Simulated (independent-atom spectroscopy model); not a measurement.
X-ray reflectivity of VO₂ / AlAs / Si

Calculated: specular X-ray reflectivity by Parratt recursion with Névot-Croce roughness and Henke factors; no beam divergence or background; θ is the grazing angle of incidence, not 2θ. Photon energy 17479.3 eV; layers from the top.

```tsv
layer	density (g/cm³)	thickness (nm)	roughness of its top (nm)
VO₂	4.37	17.2	0.69
AlAs	3.55	1.91	0.49
Si	2.33	substrate	0.64
```

(θ (°), log₁₀ R): (0.070, -0.01), (0.090, -0.01), (0.110, -0.03), (0.130, -0.12), (0.150, -0.49), (0.170, -1.62), (0.190, -1.63), (0.210, -1.50), (0.230, -1.79), (0.250, -2.43), (0.270, -2.75), (0.290, -2.45), (0.310, -2.45), (0.330, -2.70), (0.350, -3.17), (0.370, -3.42), (0.390, -3.24), (0.410, -3.20), (0.430, -3.35), (0.450, -3.65), (0.470, -3.92), (0.490, -3.94), (0.510, -3.91), (0.530, -3.98), (0.550, -4.12), (0.570, -4.28), (0.590, -4.46), (0.610, -4.61), (0.630, -4.68), (0.650, -4.66), (0.670, -4.67), (0.690, -4.80), (0.710, -5.09), (0.730, -5.47), (0.750, -5.38), (0.770, -5.16), (0.790, -5.15), (0.810, -5.36), (0.830, -5.91), (0.850, -6.45)

The reflectivity stays below one half from 0.15° on. Away from its ends the grid shows 5 minima deeper than 0.02 in log₁₀ R, and log₁₀ R is -6.4 at 0.85°.
